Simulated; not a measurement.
Task: SrGa₄ in space group I4/mmm (No. 139; Sr on 2a, Ga on 4e, Ga on 4d) is relaxed with the unnamed program at the PBE level (PAW). What lattice parameters of the conventional cell result?

Result: a = 4.499 Å, c = 10.788 Å.

Task: Give the free coordinates with the occupied sites.

Result: In one choice of origin and axes:

| atom | site | symmetry | x | y | z |
|---|---|---|---|---|---|
| Sr | 2a | 4/mmm | 0.0000 | 0.0000 | 0.0000 |
| Ga | 4e | 4mm | 0.0000 | 0.0000 | 0.3822 |
| Ga | 4d | -4m2 | 0.0000 | 0.5000 | 0.2500 |

The workflow started from an entry of the Crystallography Open Database (COD). Whether it is the stable phase at ambient conditions was not checked. The cell was relaxed with PBE under the symmetry of its start; whether a distortion lowers the energy is not shown. Axis ratios of metals converge slowly with the k-mesh, so a and c are less sure than the volume.

Potentials: the later of the program's two PAW sets.
